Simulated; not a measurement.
Polymorphs of CsTiS2

Theory: DFT PBE, scalar-relativistic, plane waves, PAW. All cells share a 420 eV cutoff and Γ-centred k meshes spaced at most about 0.3 Å⁻¹ (about 0.25 or finer for metals, 2π included). Spin is collinear.

Formation energies are uncorrected and refer to the elements' standard structures at the same level.

These are static total energies at zero pressure. The comparison covers the computed candidates alone. Kohn–Sham gaps at this level usually fall short of measured ones. The reference form of S is held partly by dispersion forces, which this level lacks. The magnetic state reached may not be the lowest.

Invented guesses were relaxed alike, and ends that match in structure, energy and magnetic state were merged. ΔE counts from the first row. Coordination counts S atoms around Cs and Ti (those within 1.25 times the shortest such distance or 1.15 times the sum of covalent radii). The ends were matched against large subsets of the Crystallography Open Database and the Materials Project, so a missing match doesn't prove that a structure is unreported.

```json
{"#": "1", "reached from": "KAuSe2 type (P4/mbm)", "type and space group": "P4/mbm (No. 127)", "atoms": "8", "Å³/atom": "30.5", "coordination": "Cs 8, Ti 4", "ΔE (meV/atom)": "0", "gap on mesh (eV)": "0.25", "moments": "parallel, 0.7 μB", "in databases": "no match"}
{"#": "2", "reached from": "Na2CuP type (Cmcm), changed on relaxing", "type and space group": "P4/mmm (No. 123)", "atoms": "4", "Å³/atom": "31.3", "coordination": "Cs 8, Ti 4", "ΔE (meV/atom)": "109", "gap on mesh (eV)": "0.00", "moments": "parallel, 0.8 μB", "in databases": "no match"}
{"#": "3", "reached from": "MgCdAg2 type (P4/mmm)", "type and space group": "P4/mmm (No. 123)", "atoms": "4", "Å³/atom": "21.7", "coordination": "Cs 8, Ti 8", "ΔE (meV/atom)": "145", "gap on mesh (eV)": "0.00", "moments": "parallel, 0.7 μB", "in databases": "no match"}
{"#": "4", "reached from": "MgTaN2 type (P4/mmm)", "type and space group": "P4/mmm (No. 123)", "atoms": "4", "Å³/atom": "27.2", "coordination": "Cs 6, Ti 6", "ΔE (meV/atom)": "927", "gap on mesh (eV)": "0.00", "moments": "parallel, 1.4 μB, with smaller opposite ones on S", "in databases": "no match"}
```

The lowest: Space group P4/mbm (No. 127), tetragonal, a = 8.356 Å, c = 3.494 Å. Cs is surrounded by 2 Cs at 3.49 Å, 8 S at 3.67 Å and 4 Ti at 4.18 Å; around Ti lie 4 S at 2.41 Å, 2 Ti at 3.49 Å and 4 Cs at 4.18 Å; S has 2 Ti at 2.41 Å, 3 S at 3.33–3.49 Å and 4 Cs at 3.67 Å. Its energy over the elements is −1.066 eV/atom. A negative formation energy is needed for stability but isn't enough: competing phases decide. An observed structure of this formula, if there is one, may be missing.

```yaml
crystal:
  lattice:
    - [8.35550, 0.00000, 0.00000]
    - [0.00000, 8.35550, 0.00000]
    - [0.00000, 0.00000, 3.49389]
  atoms:
    - { symbol: Cs, position: [0.50000, 0.50000, 0.00000] }
    - { symbol: Cs, position: [0.00000, 0.00000, 0.00000] }
    - { symbol: Ti, position: [0.00000, 0.50000, 0.00000] }
    - { symbol: Ti, position: [0.50000, 0.00000, 0.00000] }
    - { symbol: S, position: [0.35921, 0.14079, 0.50000] }
    - { symbol: S, position: [0.85921, 0.35921, 0.50000] }
    - { symbol: S, position: [0.14079, 0.64079, 0.50000] }
    - { symbol: S, position: [0.64079, 0.85921, 0.50000] }
```

The second: Space group P4/mmm (No. 123), tetragonal, a = 4.798 Å, c = 5.431 Å. Cs is surrounded by 8 S at 3.62 Å and 8 Ti at 4.35 Å; around Ti lie 4 S at 2.40 Å and 8 Cs at 4.35 Å; S is surrounded by 2 Ti at 2.40 Å, 4 S at 3.39 Å and 4 Cs at 3.62 Å. Counting S atoms around Cs and Ti, the first and the second both have Cs 8, Ti 4. Cells relaxed within their symmetry can be saddle points.

Space group P4/mmm (No. 123). a = 4.798 Å, b = 4.798 Å, c = 5.431 Å, α = 90.00°, β = 90.00°, γ = 90.00°
| atom | site | symmetry | x | y | z |
| --- | --- | --- | --- | --- | --- |
| Cs | 1c | 4/mmm | 0.5000 | 0.5000 | 0.0000 |
| Ti | 1b | 4/mmm | 0.0000 | 0.0000 | 0.5000 |
| S | 2e | mmm. | 0.0000 | 0.5000 | 0.5000 |

Some candidate types were left out of the draw beforehand, so a known form may be missing.
